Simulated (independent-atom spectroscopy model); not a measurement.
Bi₄Se₃: calculated X-ray and electron spectroscopy data

Density 8.462 g/cm³ (from a cell in the Crystallography Open Database); formula mass 1070 g/mol; mass fractions Bi 77.9 %, Se 22.1 %.

**X-ray optical constants.** Calculated from Henke scattering factors for independent atoms, n = 1 − δ + iβ; rough below about 100 eV and near edges. The attenuation length counts photoabsorption alone, and no critical angle is given where β exceeds 0.3 δ.

| hν (eV) | δ | β | attenuation length (μm) | critical angle (°) |
| --- | --- | --- | --- | --- |
| 183.3 | 1.070e-02 | 6.105e-03 | 0.0882 | – |
| 224 | 6.727e-03 | 4.749e-03 | 0.0927 | – |
| 790 | 1.316e-03 | 7.765e-04 | 0.161 | – |
| 2293.2 | 1.953e-04 | 4.811e-05 | 0.894 | 1.13 |
| 5414.7 | 4.647e-05 | 8.420e-06 | 2.16 | 0.552 |
| 6930.3 | 2.853e-05 | 3.515e-06 | 4.05 | 0.433 |
| 7680 | 2.318e-05 | 2.435e-06 | 5.28 | 0.390 |
| 14100 | 6.580e-06 | 7.789e-07 | 8.98 | 0.208 |
| 17479.3 | 4.480e-06 | 5.266e-07 | 10.7 | 0.172 |

The total electron density is 2.06 per Å³.

**Photoelectron survey.** Peak areas are calculated for a homogeneous solid (computed cross sections, dipole angular factors, TPP-2M paths, tabulated binding energies of the elements, no chemical shifts). The TPP-2M gap parameter is set to 0, which shortens the paths if the solid is an insulator. At this photon energy non-dipole terms are ignored and TPP-2M is extrapolated. Listed are full shells bound by more than 14 eV, with kinetic energy above 150 eV and area above 1 % of the strongest (a doublet is listed only if both partners pass the cuts on binding and kinetic energy, and then whole if its stronger partner passes 1 %); Auger lines and the 2s levels of N, O and F are left out, and shallow levels are bands in real solids.

Conditions: photon energy 2984.3 eV, 54.7° between source and analyser.

```
binding energy (eV)  assignment  relative intensity
               23.8    Bi 5d5/2                 8.5
               26.9    Bi 5d3/2                 6.3
               54.6    Se 3d5/2                 1.7
               55.5    Se 3d3/2                 1.2
               92.6    Bi 5p3/2                 8.5
              119.0    Bi 5p1/2                 4.0
              157.0    Bi 4f7/2                27.6
              159.3       Bi 5s                 3.6
              160.7    Se 3p3/2                 7.8
              162.3    Bi 4f5/2                22.0
              166.5    Se 3p1/2                 4.2
              229.6       Se 3s                 5.4
              440.1    Bi 4d5/2                59.8
              464.0    Bi 4d3/2                42.6
              678.8    Bi 4p3/2                35.9
              805.2    Bi 4p1/2                14.8
              939.0       Bi 4s                11.4
             1433.9    Se 2p3/2                41.6
             1474.3    Se 2p1/2                21.6
             1652.0       Se 2s                17.7
             2580.0    Bi 3d5/2               100.0
             2688.0    Bi 3d3/2                58.2
```

**Electron-excited X-ray lines.** Simulated for a thin foil from relativistic binary-encounter-Bethe cross sections with tabulated yields, Coster-Kronig feeding and branching; no absorption or detector response. Only a fixed set of main lines is modelled (Kα, Kβ; from Sc Lℓ, Lη, Lα, Lβ1-4,6,15, Lγ1-3; from Gd Mα and Mβ, which are rough), and Siegbahn partners within 80 eV are merged at their weighted mean. Lines under 0.5 % are left out.

Conditions: 60 keV beam, spectrum up to 20 keV.

```
energy (keV)  assignment  relative intensity
       1.204       Se Lℓ                 2.2
       1.245       Se Lη                0.84
       1.379    Se Lα1,2                49.4
       1.419      Se Lβ1                21.1
       1.490    Se Lβ3,4                 2.9
       2.422    Bi Mα1,2               100.0
       2.525       Bi Mβ                50.7
       9.419       Bi Lℓ                 2.2
      10.731      Bi Lα2                 4.2
      10.839      Bi Lα1                37.1
      11.208    Se Kα1,2                25.3
      12.480      Bi Lβ6                0.55
      12.494    Se Kβ1,3                 3.8
      12.691      Bi Lβ4                 1.7
      12.976   Bi Lβ2,15                 8.0
      13.024      Bi Lβ1                13.3
      13.211      Bi Lβ3                 1.8
      15.248      Bi Lγ1                 2.8
      15.709      Bi Lγ3                0.52
```

**Photon attenuation.** Calculated by the mixture rule from the Elam, Ravel and Sieber tables (narrow beam).

```tsv
hν (keV)	μ/ρ (cm²/g)	half-value layer (mm)	photo (%)	coherent (%)	incoherent (%)
5	654.5	0.00125	98.9	1.1	0.0
8.048	200.2	0.00409	97.4	2.6	0.0
8.51	173.8	0.00471	97.1	2.9	0.0
40	13.24	0.0619	93.3	6.0	0.7
72.4	2.837	0.289	85.4	10.9	3.7
76.6	2.460	0.333	84.3	11.5	4.2
80	2.206	0.371	83.3	11.9	4.7
122.1	2.796	0.293	91.8	4.6	3.6
140.5	1.976	0.415	89.9	5.1	5.0
661.7	0.1031	7.94	34.7	5.5	59.7
```
